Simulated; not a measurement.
Given:

KIO$_{3}$:
Space group R3m, hexagonal axes (No. 160); a = b = 6.2973 Å, c = 8.3193 Å, α = β = 90.00°, γ = 120.00°

| atom | site | symmetry | x | y | z |
|---|---|---|---|---|---|
| K | 3a | 3m | 0.0000 | 0.0000 | 0.9908 |
| I | 3a | 3m | 0.0000 | 0.0000 | 0.5048 |
| O | 9b | .m | 0.0336 | 0.5168 | 0.0698 |
(The calculation used a cell of 5 atoms; values per cell refer to that cell.)

This is the PBE-relaxed structure.

Problem. All from PBE in a plane-wave PAW code, unless another level is named. Give the formation energy from the elements (no fitted shifts).

Solution. -0.90 eV/atom.

Problem. Next, the band gap?

Solution. 2.60 eV (direct).

Problem. And the hole effective mass?

Solution. 0.58, 0.68, 0.68 mₑ (principal values).

Problem. Give the valence-band maximum.

Solution. at T.

Problem. What about the weight of the conduction-edge state by species (Voronoi cells)?

Solution. O 53 %, I 46 %.

Problem. What about the weight of the valence-edge state by species (Voronoi cells)?

Solution. O 67 %, I 32 %.

The first step of the workflow began from a Materials Project structure, measured or hypothetical; the Crystallography Open Database files this formula in space group No. 160, but the cells were not matched. Its standing as an ambient phase is unchecked. Symmetry was held in the PBE relaxation; its stability against distortions is not shown here. The references are the lowest solids computed at this level, not always the standard phases (solids in place of the gases). Scalar-relativistic: spin–orbit coupling is off unless named, which matters more the heavier the elements.

Potentials: the later of the program's two PAW sets.
